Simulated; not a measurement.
The following input was run with an electronic-structure code.

```yaml
crystal:
  lattice:
    - [-1.94838, 2.014965, 2.641155]
    - [1.94838, -2.014965, 2.641155]
    - [1.94838, 2.014965, -2.641155]
  atoms:
    - { symbol: Cu, position: [0.0, 0.5, 0.5] }
    - { symbol: Te, position: [0.5, 0.0, 0.5] }
basis:
  ecutwfc: 500
kpoints:
  mp_grid: { grid: [16, 16, 16] }
hamiltonian:
  xc: r2scan
scf:
  occupations: { method: gaussian, width: 0.1 }
output:
  forces: true
  stress: true
  eigenvalues: true
relax:
  adjacent_minimum: "off"
  f_tol: 0.005
  max_steps: 80
  cell: { stress_tol: 0.05 }
```

Run as
```bash
dft run input.yaml --threads 1 --pin off --max-ram 2560MiB --backend cpu --events-out ev --progress --plain --runs-dir out
```

All numbers below come from DFT r2SCAN, scalar-relativistic, plane waves, PAW.

Part of what the program printed, abridged:

```
Pseudopotentials: kind: paw
Pseudopotential: Cu, paw, valence charge 19, recommended cutoff 500 eV (meta_gga)
Pseudopotential: Te, paw, valence charge 16, recommended cutoff 500 eV (meta_gga)
Functional definition: r2SCAN
Crystal: 2 atoms, lattice volume = 41.476 Å³
Basis set: ecut = 500 eV, 1029 PW (Γ), exchange–correlation on 120×120×120 points (64 copies of the dense FFT grid, shifted against one another)
Bands: 22, of which v1, the nominal top of the filled ones, is band 18 counted from 1 (17 counted from 0)
Symmetry: 8 space group operations
Space group: Immm (ITA 71), of the structure as read, at distance tolerance 3.5e-5 Å
k-points: 621 of 4096
Initial density: superposition of atomic densities (neutral atoms: chi_scale 0, normalization atom), corrected by the library's trained network
Initial wavefunctions: pseudopotential atomic-orbital guess
Functional: x = r2scan, c = r2scan; τ floored in thin density (d = 2e-4 eV/Å³)
SCF iter   1: F=—  HF=-13625.998795 eV  |F-HF|=—  |Δ(HF+E_count)|=         —  Δρ=2.73e-2  dr2=1.86e-1  dr2_τ=1.35e-3  ethr=1.77e-3  ⟨swp⟩=4.8  Hψ=58549  notcnv=0
SCF iter   2: F=—  HF=-13626.006915 eV  |F-HF|=—  |Δ(HF+E_count)|=   8.12e-3  Δρ=1.55e-2  dr2=5.47e-2  dr2_τ=1.39e-3  ethr=5.32e-4  ⟨swp⟩=2.0  Hψ=25375  notcnv=0  defer=150
SCF iter   3: F=—  HF=-13625.986784 eV  |F-HF|=—  |Δ(HF+E_count)|=   2.01e-2  Δρ=5.81e-3  dr2=9.29e-3  dr2_τ=1.21e-4  ethr=1.56e-4  ⟨swp⟩=2.0  Hψ=26062  notcnv=0  defer=150
SCF iter   4: F=—  HF=-13625.985768 eV  |F-HF|=—  |Δ(HF+E_count)|=   1.02e-3  Δρ=9.75e-4  dr2=3.30e-4  dr2_τ=1.16e-5  ethr=2.65e-5  ⟨swp⟩=1.1  Hψ=18540  notcnv=0  defer=144
SCF iter   5: F=—  HF=-13625.986102 eV  |F-HF|=—  |Δ(HF+E_count)|=   3.34e-4  Δρ=5.55e-4  dr2=1.25e-4  dr2_τ=2.27e-6  ethr=9.43e-7  ⟨swp⟩=2.0  Hψ=18948  notcnv=0  defer=144
SCF iter   6: F=—  HF=-13625.986127 eV  |F-HF|=—  |Δ(HF+E_count)|=   2.44e-5  Δρ=2.38e-4  dr2=1.69e-5  dr2_τ=1.79e-7  ethr=3.58e-7  ⟨swp⟩=2.0  Hψ=18803  notcnv=0  defer=144
SCF iter   7: F=—  HF=-13625.986129 eV  |F-HF|=—  |Δ(HF+E_count)|=   2.46e-6  Δρ=6.34e-5  dr2=1.77e-6  dr2_τ=9.39e-9  ethr=4.84e-8  ⟨swp⟩=1.0  Hψ=13513  notcnv=0  defer=144
SCF iter   8: F=—  HF=-13625.986129 eV  |F-HF|=—  |Δ(HF+E_count)|=   1.14e-7  Δρ=1.74e-5  dr2=1.41e-7  dr2_τ=1.82e-9  ethr=5.06e-9  ⟨swp⟩=2.4  Hψ=21974  notcnv=0  defer=144
SCF iter   9: F=-13625.986129 eV  HF=-13625.986129 eV  |F-HF|=2.18e-9  |Δ(HF+E_count)|=   5.19e-8  Δρ=5.05e-6  dr2=1.57e-8  dr2_τ=1.37e-10  ethr=2.86e-10  ⟨swp⟩=5.7  Hψ=52470  notcnv=0
SCF 1 converged in 9 iterations: F = -13625.986129 eV  dr2 = 1.57e-8
relax step   1: F+E_penalty+E_count = -13625.98612923 eV  Δ(F+E_penalty+E_count) = +0.000e0 eV  max|allowed force component| = 1.721e-29 eV/Å  Δτ_max = 0.0000 Å  P = -0.722 GPa  Ω = 41.476 Å³  (9 SCF iters, dr2 threshold 1.00e-7 eV, accepted)
Crystal: 2 atoms, lattice volume = 40.220 Å³
Basis set: ecut = 500 eV, 989 PW (Γ), exchange–correlation on 120×120×120 points (64 copies of the dense FFT grid, shifted against one another)
Initial density: handed on by an earlier stage of this run
Initial wavefunctions: those handed on with the density
SCF iter   1: F=—  HF=-13625.974471 eV  |F-HF|=—  |Δ(HF+E_count)|=         —  Δρ=6.40e-3  dr2=9.69e-3  dr2_τ=3.11e-2  ethr=2.70e-5  ⟨swp⟩=2.0  Hψ=83133  notcnv=0
SCF iter   2: F=—  HF=-13626.019928 eV  |F-HF|=—  |Δ(HF+E_count)|=   4.55e-2  Δρ=4.30e-3  dr2=3.77e-3  dr2_τ=7.59e-5  ethr=2.70e-5  ⟨swp⟩=2.0  Hψ=27325  notcnv=0
SCF iter   3: F=—  HF=-13626.018813 eV  |F-HF|=—  |Δ(HF+E_count)|=   1.11e-3  Δρ=1.42e-3  dr2=6.46e-4  dr2_τ=1.17e-5  ethr=1.08e-5  ⟨swp⟩=2.0  Hψ=18605  notcnv=0
SCF iter   4: F=—  HF=-13626.018792 eV  |F-HF|=—  |Δ(HF+E_count)|=   2.08e-5  Δρ=6.01e-4  dr2=1.25e-4  dr2_τ=2.88e-6  ethr=1.84e-6  ⟨swp⟩=1.1  Hψ=14756  notcnv=0
SCF iter   5: F=—  HF=-13626.018826 eV  |F-HF|=—  |Δ(HF+E_count)|=   3.37e-5  Δρ=4.14e-4  dr2=5.23e-5  dr2_τ=2.40e-7  ethr=3.57e-7  ⟨swp⟩=2.0  Hψ=18401  notcnv=0
SCF iter   6: F=—  HF=-13626.018822 eV  |F-HF|=—  |Δ(HF+E_count)|=   4.30e-6  Δρ=7.04e-5  dr2=1.62e-6  dr2_τ=2.34e-8  ethr=1.49e-7  ⟨swp⟩=2.0  Hψ=17041  notcnv=0
SCF iter   7: F=—  HF=-13626.018823 eV  |F-HF|=—  |Δ(HF+E_count)|=   6.84e-7  Δρ=5.75e-5  dr2=7.68e-7  dr2_τ=4.27e-9  ethr=4.63e-9  ⟨swp⟩=2.3  Hψ=20738  notcnv=0
SCF iter   8: F=-13626.018823 eV  HF=-13626.018823 eV  |F-HF|=3.23e-8  |Δ(HF+E_count)|=   1.86e-7  Δρ=1.76e-5  dr2=1.26e-7  dr2_τ=7.56e-10  ethr=5.71e-10  ⟨swp⟩=3.5  Hψ=57530  notcnv=0
the search or the solves at the SCF's close seem to have found levels that the self-consistency loop had missed (the run counts 2). By its estimate they hold under 1e-12 electrons; where the run keeps them, the occupations were computed again with them
SCF 2 converged in 8 iterations: F = -13626.018823 eV  dr2 = 1.26e-7
relax step   2: F+E_penalty+E_count = -13626.01882279 eV  Δ(F+E_penalty+E_count) = -3.269e-2 eV  max|allowed force component| = 7.100e-30 eV/Å  Δτ_max = 0.0000 Å  P = +1.128 GPa  Ω = 40.220 Å³  energy of the carried Pulay correction = +4.033e-4 eV  (8 SCF iters, dr2 threshold 2.00e-7 eV, accepted)
Crystal: 2 atoms, lattice volume = 41.074 Å³
Basis set: ecut = 500 eV, 1041 PW (Γ), exchange–correlation on 120×120×120 points (64 copies of the dense FFT grid, shifted against one another)
SCF iter   1: F=—  HF=-13626.009098 eV  |F-HF|=—  |Δ(HF+E_count)|=         —  Δρ=4.22e-3  dr2=4.29e-3  dr2_τ=1.03e-2  ethr=1.20e-5  ⟨swp⟩=2.0  Hψ=83883  notcnv=0
SCF iter   2: F=—  HF=-13626.023566 eV  |F-HF|=—  |Δ(HF+E_count)|=   1.45e-2  Δρ=3.12e-3  dr2=2.05e-3  dr2_τ=3.45e-5  ethr=1.20e-5  ⟨swp⟩=2.0  Hψ=26298  notcnv=0
SCF iter   3: F=—  HF=-13626.022958 eV  |F-HF|=—  |Δ(HF+E_count)|=   6.08e-4  Δρ=7.48e-4  dr2=1.84e-4  dr2_τ=4.26e-6  ethr=5.85e-6  ⟨swp⟩=2.0  Hψ=17816  notcnv=0
SCF iter   4: F=—  HF=-13626.022953 eV  |F-HF|=—  |Δ(HF+E_count)|=   4.59e-6  Δρ=3.27e-4  dr2=3.85e-5  dr2_τ=7.99e-7  ethr=5.25e-7  ⟨swp⟩=2.0  Hψ=16265  notcnv=0
SCF iter   5: F=—  HF=-13626.022968 eV  |F-HF|=—  |Δ(HF+E_count)|=   1.49e-5  Δρ=2.73e-4  dr2=2.17e-5  dr2_τ=1.04e-7  ethr=1.10e-7  ⟨swp⟩=2.0  Hψ=18400  notcnv=0
SCF iter   6: F=—  HF=-13626.022967 eV  |F-HF|=—  |Δ(HF+E_count)|=   9.60e-7  Δρ=4.21e-5  dr2=9.22e-7  dr2_τ=1.74e-8  ethr=6.20e-8  ⟨swp⟩=2.3  Hψ=17444  notcnv=0
SCF iter   7: F=—  HF=-13626.022967 eV  |F-HF|=—  |Δ(HF+E_count)|=   7.11e-8  Δρ=3.17e-5  dr2=2.68e-7  dr2_τ=1.20e-9  ethr=5.71e-10  ⟨swp⟩=6.0  Hψ=65496  notcnv=0
SCF iter   8: F=-13626.022967 eV  HF=-13626.022967 eV  |F-HF|=2.77e-9  |Δ(HF+E_count)|=   5.72e-8  Δρ=1.07e-5  dr2=4.14e-8  dr2_τ=2.36e-10  ethr=5.71e-10  ⟨swp⟩=4.3  Hψ=51347  notcnv=0
SCF 3 converged in 8 iterations: F = -13626.022967 eV  dr2 = 4.14e-8
relax step   3: F+E_penalty+E_count = -13626.02296742 eV  Δ(F+E_penalty+E_count) = -4.145e-3 eV  max|allowed force component| = 1.104e-29 eV/Å  Δτ_max = 0.0000 Å  P = -0.598 GPa  Ω = 41.074 Å³  energy of the carried Pulay correction = +1.084e-4 eV  (8 SCF iters, dr2 threshold 2.00e-7 eV, accepted)
Crystal: 2 atoms, lattice volume = 40.767 Å³
Basis set: ecut = 500 eV, 1037 PW (Γ), exchange–correlation on 120×120×120 points (64 copies of the dense FFT grid, shifted against one another)
SCF iter   1: F=—  HF=-13626.022324 eV  |F-HF|=—  |Δ(HF+E_count)|=         —  Δρ=1.47e-3  dr2=4.96e-4  dr2_τ=9.44e-4  ethr=1.43e-6  ⟨swp⟩=2.0  Hψ=71039  notcnv=0
SCF iter   2: F=—  HF=-13626.023838 eV  |F-HF|=—  |Δ(HF+E_count)|=   1.51e-3  Δρ=1.06e-3  dr2=2.27e-4  dr2_τ=3.86e-6  ethr=1.42e-6  ⟨swp⟩=2.0  Hψ=24551  notcnv=0
SCF iter   3: F=—  HF=-13626.023763 eV  |F-HF|=—  |Δ(HF+E_count)|=   7.53e-5  Δρ=2.05e-4  dr2=1.50e-5  dr2_τ=3.53e-7  ethr=6.49e-7  ⟨swp⟩=2.0  Hψ=17862  notcnv=0
SCF iter   4: F=—  HF=-13626.023766 eV  |F-HF|=—  |Δ(HF+E_count)|=   2.64e-6  Δρ=9.57e-5  dr2=2.88e-6  dr2_τ=8.38e-8  ethr=4.29e-8  ⟨swp⟩=2.0  Hψ=17205  notcnv=0
SCF iter   5: F=—  HF=-13626.023768 eV  |F-HF|=—  |Δ(HF+E_count)|=   2.17e-6  Δρ=9.00e-5  dr2=1.88e-6  dr2_τ=8.45e-9  ethr=8.23e-9  ⟨swp⟩=2.0  Hψ=18349  notcnv=0
SCF iter   6: F=-13626.023768 eV  HF=-13626.023768 eV  |F-HF|=1.42e-8  |Δ(HF+E_count)|=   1.27e-7  Δρ=1.65e-5  dr2=7.95e-8  dr2_τ=1.57e-9  ethr=5.71e-10  ⟨swp⟩=4.2  Hψ=62110  notcnv=0
SCF 4 converged in 6 iterations: F = -13626.023768 eV  dr2 = 7.95e-8
relax step   4: F+E_penalty+E_count = -13626.02376809 eV  Δ(F+E_penalty+E_count) = -8.007e-4 eV  max|allowed force component| = 1.854e-29 eV/Å  Δτ_max = 0.0000 Å  P = -0.017 GPa  Ω = 40.767 Å³  energy of the carried Pulay correction = +2.122e-4 eV  (6 SCF iters, dr2 threshold 2.00e-7 eV, accepted)
Initial wavefunctions: pseudopotential atomic-orbital guess (no wavefunctions were taken with the density)
SCF iter   1: F=—  HF=-13626.023648 eV  |F-HF|=—  |Δ(HF+E_count)|=         —  Δρ=1.52e-4  dr2=4.31e-7  dr2_τ=1.23e-6  ethr=5.22e-8  ⟨swp⟩=3.9  Hψ=100126  notcnv=0
SCF iter   2: F=—  HF=-13626.023691 eV  |F-HF|=—  |Δ(HF+E_count)|=   4.24e-5  Δρ=8.40e-5  dr2=3.63e-7  dr2_τ=6.38e-7  ethr=1.23e-9  ⟨swp⟩=2.1  Hψ=19738  notcnv=0
SCF iter   3: F=—  HF=-13626.023704 eV  |F-HF|=—  |Δ(HF+E_count)|=   1.35e-5  Δρ=3.92e-5  dr2=1.70e-7  dr2_τ=9.71e-8  ethr=1.04e-9  ⟨swp⟩=2.0  Hψ=18445  notcnv=0
SCF iter   4: F=—  HF=-13626.023706 eV  |F-HF|=—  |Δ(HF+E_count)|=   2.20e-6  Δρ=4.79e-6  dr2=3.44e-9  dr2_τ=1.53e-9  ethr=4.86e-10  ⟨swp⟩=2.0  Hψ=19090  notcnv=0
SCF iter   5: F=—  HF=-13626.023706 eV  |F-HF|=—  |Δ(HF+E_count)|=   4.00e-8  Δρ=2.12e-6  dr2=1.49e-9  dr2_τ=1.21e-10  ethr=9.83e-12  ⟨swp⟩=2.0  Hψ=18965  notcnv=0
SCF iter   6: F=—  HF=-13626.023706 eV  |F-HF|=—  |Δ(HF+E_count)|=   2.42e-9  Δρ=3.80e-7  dr2=8.21e-11  dr2_τ=2.68e-12  ethr=4.24e-12  ⟨swp⟩=2.0  Hψ=18314  notcnv=0
SCF iter   7: F=—  HF=-13626.023706 eV  |F-HF|=—  |Δ(HF+E_count)|=  5.09e-11  Δρ=6.07e-7  dr2=7.96e-11  dr2_τ=1.20e-12  ethr=1.00e-12  ⟨swp⟩=6.3  Hψ=63226  notcnv=0
SCF iter   8: F=-13626.023706 eV  HF=-13626.023706 eV  |F-HF|=3.64e-12  |Δ(HF+E_count)|=  2.00e-11  Δρ=1.28e-7  dr2=3.95e-12  dr2_τ=2.83e-13  ethr=1.00e-12  ⟨swp⟩=5.0  Hψ=59970  notcnv=0
SCF 5 converged in 8 iterations: F = -13626.023706 eV  dr2 = 3.95e-12
SCF converged after 8 iterations
Free energy (F): -13626.023706 eV
Harris-Foulkes:  -13626.023706 eV  (|F-HF|=3.64e-12)
Internal energy: -13626.018731 eV  (E = F + TS)
E sigma→0 (E₀):  -13626.021219 eV
Entropy (-TS):   -0.004975 eV (-2.488 meV/atom)
Fermi energy:    12.520648 eV
--- Per-component energies (eV) ---
  E_band       = -678.321918
  E_kinetic    = 480.276497
  E_local      = -5918.631865  (includes V_loc(G=0)·N_el)
  E_nonlocal   = 91.418835
  E_hartree    = 2890.541619
  E_xc         = -197.995011
  E_vxc        = -234.504318  (∫ρ·V_xc dr)
  E_paw        = -6370.452286  (= ΣΔE_a)
  E_vpaw       = -893.332461  (= ΣTr[D̂ρ^β])
  E_aug_tail   = 0.000091  (compensation charges beyond the density's cutoff)
  E_vtau       = 15.367984  (kinetic-family band-sum trace: ∫τ·v_τ [+ j·A + Jᵃ·Aᵃ] dr)
  E_ewald      = -4601.160358
  E_core_change = -0.016253  (= ΣΔE_core)
  E_smearing   = -0.004975  (= −TS)
--- Forces (eV/Å), atoms counted from 1 ---
  atom   1  Cu     0.00000000     0.00000000     0.00000000
  atom   2  Te     0.00000000     0.00000000     0.00000000
--- Stress (GPa, compression-positive) ---
       -0.019774       0.000000       0.000000
        0.000000      -0.041817       0.000000
        0.000000       0.000000      -0.004806
  P = ⅓ Tr σ = -0.0221 GPa (-0.221 kbar)
--- Band table (eV; the first three rows and the last of 621) ---
  k-point 0: bands = ["-103.9738", "-59.8126", "-59.8125", "-59.8122", "-25.3695", "-25.3694", "-25.3599", "-25.3598", "-25.3597", "-1.2152", "9.4426", "9.4438", "9.4438", "9.4556", "9.4559", "12.4533", "12.4563", "12.4625", "16.5193", "20.8909", "20.8983", "20.9030"]
  k-point 1: bands = ["-103.9738", "-59.8126", "-59.8125", "-59.8122", "-25.3695", "-25.3693", "-25.3599", "-25.3594", "-25.3594", "-1.1487", "9.3439", "9.4320", "9.4330", "9.4333", "9.4605", "12.2327", "12.3604", "12.3622", "17.0001", "20.3334", "20.9747", "20.9748"]
  k-point 2: bands = ["-103.9738", "-59.8126", "-59.8125", "-59.8122", "-25.3697", "-25.3689", "-25.3602", "-25.3584", "-25.3584", "-0.9530", "9.0137", "9.4035", "9.4057", "9.4062", "9.4741", "11.8281", "12.0965", "12.0982", "17.9599", "19.4981", "19.5419", "21.2337"]
  k-point 620: bands = ["-103.9737", "-59.8129", "-59.8126", "-59.8123", "-25.3731", "-25.3652", "-25.3628", "-25.3503", "-25.3501", "1.1264", "6.8867", "9.1693", "9.5835", "9.7692", "9.7695", "9.8895", "9.9008", "10.1336", "12.5939", "17.3399", "25.2083", "25.2084"]
--- Relaxed structure (4 steps of the walk, 4 accepted, 1 SCFs on fresh bases) ---
  F+E_penalty+E_count = -13626.02370620 eV   max|allowed force component| = 8.677e-30 eV/Å   (the final SCF, on the basis selected at the relaxed cell)
  cell:  # Å, volume = 40.7670 Å³
    - [-1.93100933, 1.93243856, 2.73123217]
    - [1.93100933, -1.93243856, 2.73123217]
    - [1.93100933, 1.93243856, -2.73123217]
  atoms:
    - { symbol: Cu, position: [0.0, 0.49999999, 0.49999999] }
    - { symbol: Te, position: [0.5, 0.0, 0.5] }
```

The relaxation met its thresholds.

The run took 6.2 min on 1 thread of Arm Neoverse V1, on a shared host, peak memory 0.94 GiB.